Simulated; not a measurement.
BaTe:
```yaml
crystal:
  lattice:
    - [0.00000, 3.52268, 3.52268]
    - [3.52268, 0.00000, 3.52268]
    - [3.52268, 3.52268, 0.00000]
  atoms:
    - { symbol: Ba, position: [0.00000, 0.00000, 0.00000] }
    - { symbol: Te, position: [0.50000, 0.50000, 0.50000] }
```

Relaxed with HSE06.

Problem. Give charges and volumes of the independent atoms from Bader basins, plane-wave PAW HSE06.

Solution. 

```tsv
atom	Bader charge (e)	Bader volume (Å³)
Ba1	+1.42	30.0
Te2	-1.42	57.4
```

Space group Fm-3m (rock salt). The cell was relaxed with HSE06 under the symmetry of its start. Scalar-relativistic: spin–orbit coupling is off unless named, which matters more the heavier the elements.

Potentials: the later of the program's two PAW sets.
